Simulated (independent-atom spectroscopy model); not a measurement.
## Core-loss edges of SrCaB₅H₂ClO₁₀

Material: SrCaB₅H₂ClO₁₀, density 2.884 g/cm³ (from a DFT-relaxed cell). Calculated core-loss signals from Born partial cross sections, each subshell integrated from its own tabulated edge; fine structure, white lines and giant resonances are missing. Listed are K, p, d and f edges from 35 to 3200 eV; where a pair is split by more than 0.35 of the window only the lower edge is given, and overlap of windows is ignored.

Conditions: 300 keV beam, collection semi-angle 20 mrad, window 100 eV.

```
edge (eV)  assignment  relative intensity  cross section (b)
      134     Sr M4,5                96.6              52900
      188         B K               100.0              11000
      200     Cl L2,3                61.2              33500
      270     Sr M2,3                10.5               5760
      346     Ca L2,3                22.7              12400
      532         O K                29.4               1610
     1940       Sr L3                0.35                189
     2822        Cl K               0.058               31.8
```

Question: How do the shares of the listed intensity compare with the atomic fractions?

Answer: Sr: 33.5 % of the intensity, 5.0 % of the atoms; B: 31.2 % of the intensity, 25.0 % of the atoms; Cl: 19.1 % of the intensity, 5.0 % of the atoms; O: 9.2 % of the intensity, 50.0 % of the atoms; Ca: 7.1 % of the intensity, 5.0 % of the atoms. Partial cross sections fall steeply with edge energy. No peak is listed for H (not excited, outside the range or under the cut).
